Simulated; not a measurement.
Ce3Bi4Pd3:
```yaml
crystal:
  lattice:
    - [-4.94793, 4.94793, 4.94793]
    - [4.94793, -4.94793, 4.94793]
    - [4.94793, 4.94793, -4.94793]
  atoms:
    - { symbol: Ce, position: [0.62500, 0.37500, 0.25000] }
    - { symbol: Ce, position: [0.87500, 0.12500, 0.75000] }
    - { symbol: Ce, position: [0.25000, 0.62500, 0.37500] }
    - { symbol: Ce, position: [0.75000, 0.87500, 0.12500] }
    - { symbol: Ce, position: [0.37500, 0.25000, 0.62500] }
    - { symbol: Ce, position: [0.12500, 0.75000, 0.87500] }
    - { symbol: Bi, position: [0.50000, 0.00000, 0.82704] }
    - { symbol: Bi, position: [0.00000, 0.32704, 0.50000] }
    - { symbol: Bi, position: [0.67296, 0.67296, 0.67296] }
    - { symbol: Bi, position: [0.32704, 0.50000, 0.00000] }
    - { symbol: Bi, position: [0.00000, 0.82704, 0.50000] }
    - { symbol: Bi, position: [0.50000, 0.00000, 0.32704] }
    - { symbol: Bi, position: [0.82704, 0.50000, 0.00000] }
    - { symbol: Bi, position: [0.17296, 0.17296, 0.17296] }
    - { symbol: Pd, position: [0.87500, 0.25000, 0.12500] }
    - { symbol: Pd, position: [0.75000, 0.37500, 0.62500] }
    - { symbol: Pd, position: [0.62500, 0.75000, 0.37500] }
    - { symbol: Pd, position: [0.25000, 0.12500, 0.87500] }
    - { symbol: Pd, position: [0.12500, 0.87500, 0.25000] }
    - { symbol: Pd, position: [0.37500, 0.62500, 0.75000] }
```

Relaxed with PBEsol. Special points in fractions of this cell's reciprocal vectors: Γ (0.000, 0.000, 0.000); H (0.500, -0.500, 0.500); N (0.000, 0.000, 0.500); P (0.250, 0.250, 0.250).

Task: List the band energies nearest the valence-band maximum at these points for the unnamed program at the PBEsol with spin–orbit coupling level (PAW).

Result: In eV from the valence-band maximum; about four levels below and three above (degenerate sets whole), none deeper than 8.9 eV; points with the same levels are listed once.

```
k                                    below                                    above
-  ---------------------------------------  ---------------------------------------
Γ                  -0.09 -0.09 -0.09 -0.09            0.17 0.17 0.17 0.17 0.17 0.17
H  0.00 0.00 0.00 0.00 0.00 0.00 0.00 0.00  0.21 0.21 0.21 0.21 0.21 0.21 0.21 0.21
N                  -0.12 -0.12 -0.08 -0.08                      0.18 0.18 0.18 0.18
P                  -0.26 -0.26 -0.26 -0.18                           0.18 0.18 0.18
```

Space group I-43d. The workflow started from a Materials Project entry (that database holds measured and hypothetical structures alike); the Crystallography Open Database copy checked does not list it. Whether it is the stable phase at ambient conditions was not checked. Symmetry was held in the PBEsol relaxation; of distortions, only those at the zone centre were tested. The run is not spin-polarised. The 4f shell is in the valence. No Hubbard U is applied.

Potentials: the later of the program's two PAW sets.
